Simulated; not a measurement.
The cell whose phonons are given is a generated cell of MgRh: the first start was made by placing the elements on the sites of a structure type, and the end was not matched to a known phase here, so it may be hypothetical.

Phonons of a relaxed structure of MgRh by density-functional perturbation theory (low response-accuracy setting, no LO–TO term) at Γ and zone-boundary points with q components 0 or ½ of the primitive reciprocal vectors. Level of theory: PBEsol (plane waves to 420 eV, PAW, scalar-relativistic). Γ-centred k-mesh 12×12×10, Fermi–Dirac smearing 0.05 eV. The values are rounded to 5 cm⁻¹; in metals and narrow-gap cells they move by 10 % and more with mesh and smearing.

```yaml
crystal:
  lattice:
    - [4.34990, 0.00000, 0.00000]
    - [-2.17495, 3.76713, 0.00000]
    - [0.00000, 0.00000, 5.02122]
  atoms:
    - { symbol: Mg, position: [0.66667, 0.33333, 0.25000] }
    - { symbol: Mg, position: [0.33333, 0.66667, 0.75000] }
    - { symbol: Rh, position: [0.66667, 0.33333, 0.75000] }
    - { symbol: Rh, position: [0.33333, 0.66667, 0.25000] }
```

Space group P6₃/mmc (No. 194).

Is this structure dynamically stable at those wavevectors?

It is dynamically unstable: imaginary modes at Γ (105i cm⁻¹), M (½, 0, 0) (105i cm⁻¹), A (0, 0, ½) (65i cm⁻¹), L (½, 0, ½) (90i cm⁻¹).

Give the phonon wavenumbers.


```tsv
q	wavenumbers (cm⁻¹; i marks imaginary)
Γ	105i, 85i (×2), 0 (×3), 280 (×2), 290 (×2), 340 (×2)
M (½, 0, 0)	105i, 95i, 75i, 55i, 80, 105, 260 (×2), 285, 290, 335, 340
A (0, 0, ½)	65i (×4), 135 (×2), 285 (×4), 310 (×2)
L (½, 0, ½)	90i (×2), 90 (×2), 135 (×2), 260 (×2), 290 (×2), 305 (×2)
```

The atoms are displaced along the most unstable mode at M (½, 0, 0) (largest move 0.15 Å) and cell and atoms are relaxed. What results?

The pattern moves Mg by 1.00, Rh by 0.85 (largest amplitude of each element, relative to the largest of all) and lowers the symmetry to Pbcm (No. 57) in a cell of 8 atoms. On relaxation it does not go back: it reaches Pm-3m (No. 221), CsCl type, 1.07 eV/atom below the parent; volume -28.8 %.

```cif
data_MgRh
_chemical_formula_sum 'Mg1 Rh1'
_space_group_name_H-M_alt 'Pm-3m'
_space_group_IT_number 221
_space_group_name_Hall '-P 4 2 3'
_cell_length_a 3.08276
_cell_length_b 3.08276
_cell_length_c 3.08276
_cell_angle_alpha 90.000
_cell_angle_beta 90.000
_cell_angle_gamma 90.000
loop_
_atom_site_label
_atom_site_type_symbol
_atom_site_symmetry_multiplicity
_atom_site_Wyckoff_symbol
_atom_site_fract_x
_atom_site_fract_y
_atom_site_fract_z
_atom_site_occupancy
Mg1 Mg 1 b 0.50000 0.50000 0.50000 1
Rh1 Rh 1 a 0.00000 0.00000 0.00000 1
```

The atoms are displaced along the most unstable mode at Γ (largest move 0.15 Å) and cell and atoms are relaxed. What results?

The pattern moves Mg by 1.00, Rh by 0.95 (largest amplitude of each element, relative to the largest of all) and lowers the symmetry to P-3m1 (No. 164) in a cell of 4 atoms. On relaxation it does not go back: it reaches P-3m1 (No. 164), 0.33 eV/atom below the parent; volume -6.9 %.

Space group P-3m1 (No. 164); a = b = 3.9801 Å, c = 5.5836 Å, α = β = 90.00°, γ = 120.00°

```tsv
atom	site	symmetry	x	y	z
Mg	2d	3m.	0.6667	0.3333	0.1441
Rh	2d	3m.	0.3333	0.6667	0.4008
```

No spin polarisation in the result. A magnetic state may lie lower.
